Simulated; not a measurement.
# Data sheet: Ca₃AsN (DFT)

Ca3AsN:
```
Ca3AsN
1.0
    4.76311     0.00000     0.00000
    0.00000     4.76311     0.00000
    0.00000     0.00000     4.76311
Ca As N
3 1 1
Cartesian
  2.38156   2.38156   0.00000
  0.00000   2.38156   2.38156
  2.38156   0.00000   2.38156
  0.00000   0.00000   0.00000
  2.38156   2.38156   2.38156
```

Space group Pm-3m (No. 221), anti-perovskite; conventional cell a = 4.763 Å, b = 4.763 Å, c = 4.763 Å, α = 90.00°, β = 90.00°, γ = 90.00°.

Method: DFT-PBE with PAW potentials. The cell and atoms are relaxed at this level. Other levels are named where they apply.

Cell and energy:

| Item | Result |
|---|---|
| Volume per atom | 21.61 Å³ |
| Density | 3.21 g/cm³ |
| Formation energy from the elements (no fitted shifts) | -1.08 eV/atom |

Electronic structure:

| Property | Result |
|---|---|
| Band gap | 0.73 eV (direct) |
| Valence-band maximum | at Γ |
| Conduction-band minimum | at Γ |
| Electron effective mass, band 1 of 2 at the edge | 0.86 along [100], 0.40 along [110], 0.25 along [111] (mₑ) |
| Electron effective mass, band 2 of 2 at the edge | 0.15 along [100], 0.19 along [110], 0.25 along [111] (mₑ) |
| Hole effective mass, band 1 of 3 at the edge | 0.42 along [100], 0.42 along [110], 0.35 along [111] (mₑ) |
| Hole effective mass, band 2 of 3 at the edge | 0.42 along [100], 0.32 along [110], 0.35 along [111] (mₑ) |
| Hole effective mass, band 3 of 3 at the edge | 0.097 along [100], 0.10 along [110], 0.11 along [111] (mₑ) |

Mechanics:

| Quantity | Result |
|---|---|
| Bulk modulus (Birch–Murnaghan fit) | 60.6 GPa |
| Pressure derivative B′ | 4.1 |

The workflow started from a Materials Project entry (that database holds measured and hypothetical structures alike); the Crystallography Open Database copy checked does not list it. COD files the formula under space group No. 62. Its standing as an ambient phase is unchecked. Symmetry was held in the PBE relaxation; whether a distortion lowers the energy is not shown. The references are the lowest solids computed at this level, not always the standard phases (solids in place of the gases). Spin–orbit coupling is left out wherever it is not named.

Potentials: the later of the program's two PAW sets.
